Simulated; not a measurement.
**Sn3PbSe4 and its competing phases**

Computed with DFT PBE, scalar-relativistic, plane waves, PAW. Settings: cutoff 420 eV, Γ-centred meshes spaced at most about 0.3 Å⁻¹ (2π included), Gaussian smearing. No spin polarisation.

Formation energies are uncorrected and refer to the elements' standard structures at the same level. The references include grey tin.

All energies are static (0 K, no zero-point motion). No dispersion correction is applied, so the spacing and binding between layers, chains or molecules are poorly described (SnSe Pnma). These runs have no spin–orbit coupling, which can matter for Pb. The reference form of Se is held partly by dispersion forces, which this level lacks.

The competitors are the elements and 6 reference phases of this chemical system (from databases or known types: PbSe, Sn3Pb, SnPb, SnPb3, SnSe, SnSe2), relaxed at the same level; other known phases may be missing.

The candidate was reached from: Sn and Pb ordered on rock salt sites.

```yaml
crystal:
  lattice:
    - [-3.05203, 3.05203, 6.10444]
    - [3.05203, -3.05203, 6.10444]
    - [3.05203, 3.05203, -6.10444]
  atoms:
    - { symbol: Sn, position: [0.75000, 0.25000, 0.50000] }
    - { symbol: Sn, position: [0.50000, 0.50000, 0.00000] }
    - { symbol: Sn, position: [0.25000, 0.75000, 0.50000] }
    - { symbol: Pb, position: [0.00000, 0.00000, 0.00000] }
    - { symbol: Se, position: [0.74640, 0.74640, 0.00000] }
    - { symbol: Se, position: [0.50000, 0.00000, 0.50000] }
    - { symbol: Se, position: [0.25360, 0.25360, 0.00000] }
    - { symbol: Se, position: [0.00000, 0.50000, 0.50000] }
```

**Question.** Into what would it decompose?

**Answer.** Its formation energy is -0.462 eV/atom. The lowest competing mixture at this composition is this:

| phase | space group | source | share of atoms | ΔE_f (eV/atom) |
| --- | --- | --- | --- | --- |
| PbSe | Fm-3m (No. 225) | Materials Project | 0.2500 | -0.565 |
| SnSe | Pnma (No. 62) | Materials Project | 0.7500 | -0.438 |

The mixture lies at -0.470 eV/atom, and the candidate lies 8 meV/atom above it. The candidate matches no cell in the subsets of the Crystallography Open Database and the Materials Project at hand. That margin is within the range where metastable phases are often made. Whether it is a true minimum wasn't tested by phonons.
